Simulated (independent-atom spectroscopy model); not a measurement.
# TiCo₃: ion backscattering

Material: TiCo₃, density 7.904 g/cm³ (from a cell in the Crystallography Open Database). Simulated ion backscattering from a thin film (Rutherford cross sections with L'Ecuyer screening, mean atomic weights, no energy loss or resonances); ideal resolution, and atoms about as light as the ion give no peak.

Conditions: 2.3 MeV ⁴He ions, scattering angle 165°.

```
energy (keV)  assignment  relative intensity  kinematic factor  cross section (b/sr)
        1654          Ti                22.0            0.7192                 0.483
        1760          Co               100.0            0.7653                 0.730
```

Q: How do the shares of the listed intensity compare with the atomic fractions?

A: Co: 81.9 % of the intensity, 75.0 % of the atoms; Ti: 18.1 % of the intensity, 25.0 % of the atoms. The Rutherford cross section grows roughly as Z².
